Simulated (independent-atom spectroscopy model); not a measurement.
**Data sheet for EuMgSn from an independent-atom model**

Density 5.709 g/cm³ (from a cell in the Crystallography Open Database); formula mass 295 g/mol; mass fractions Eu 51.5 %, Mg 8.2 %, Sn 40.2 %.

**Microprobe k-ratios.** Simulated microprobe data: single-scattering Monte Carlo (8000 tracks, Dirac elastic cross sections, Joy-Luo stopping), k-ratios against notional pure-element standards, absorption on the way out, no fluorescence or Coster-Kronig feeding. H to Be give no line.

Beam 25 keV at normal incidence, take-off angle 40°.

```
 line  mass share (%)  k-ratio  k / mass fraction  escaping fraction  mean depth (nm)
Eu Lα            51.5    0.463               0.90               0.83              620
Mg Kα             8.2   0.0218               0.26               0.15              740
Sn Lα            40.2    0.349               0.87               0.69              680
```

**Electron backscattering and penetration.** Simulated by single-scattering Monte Carlo in a thick homogeneous target (6000 tracks per energy, so values carry statistical noise): Dirac partial-wave elastic cross sections of free atoms and continuous slowing down by the Joy-Luo formula, without straggling or secondary electrons. Tracks are followed down to 3 % of the beam energy or 100 eV, whichever is larger.

Beam tilt 0° from the normal.

```
beam (keV)  backscatter coefficient  mean exit energy / beam energy  depth holding 99 % of tracks (nm)  median deposition depth (nm)  radius holding 90 % of exits (nm)
        15                     0.40                            0.74                               1100                           310                                560
        30                     0.42                            0.74                               3200                           940                               1700
        50                     0.42                            0.75                               7300                          2200                               3900
```

Cost: of two timed runs behind this (inputs of 12 atoms), the shorter needed 1.3 s of wall time and the longer 3.4 s, on one thread of Intel Xeon at 2.6 GHz (Ice Lake). The hosts were shared, so the times are rough.
